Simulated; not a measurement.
Y:
```
CELL_PARAMETERS angstrom
      0.00000     3.41530     3.41530
      3.41530     0.00000     3.41530
      3.41530     3.41530     0.00000
ATOMIC_POSITIONS crystal
  Y  0.00000 0.00000 0.00000
  Y  0.25000 0.25000 0.25000
```

A property workflow with DFT-PBEsol with PAW potentials, all on one shared machine, so costs are rough. They are CPU times relative to one bare SCF run on the 10×10×10 mesh, and much of their spread comes from the meshes listed.

| step | k-mesh, cutoff | relative cost |
|---|---|---|
| first relaxation (coarse mesh) | 8×8×8, 420 eV | 7 |
| final relaxation | 11×11×11, 420 eV | 6 |
| SCF, bands and DOS | 10×10×10, 420 eV | 6 |
| SCF and bands with spin–orbit coupling | 8×8×8, 420 eV | 10 |
| elastic tensor (finite strains) | 22×22×22, 420 eV | 300 |
| phonons at Γ (DFPT) | 10×10×10, 420 eV | 10 |
| six volumes for the equation of state | 10×10×10, 420 eV | 6 |

The first relaxation (coarser mesh, looser tolerances, same smearing, and a much larger starting cell, with 3.745 Å in place of 3.415 Å in the lattice vectors) ended -1.30 % from the final volume.

Space group Fd-3m (diamond). The start of the workflow was typed in or built on a structure type; neither database checked (COD, Materials Project) lists it. It is not the phase usual at ambient conditions (space group No. 194). The cell was relaxed with PBEsol under the symmetry of its start. At this level the phase is mechanically unstable. The run is not spin-polarised. As this level gives no gap, shear constants depend on the k-mesh and smearing (Fermi–Dirac, 0.1 eV here). As this level gives no gap, phonon frequencies hold no LO–TO term and depend on the k-mesh and smearing (Fermi–Dirac, 0.1 eV here). Scalar-relativistic: spin–orbit coupling is off unless named, which matters more the heavier the elements.

Potentials: the later of the program's two PAW sets.
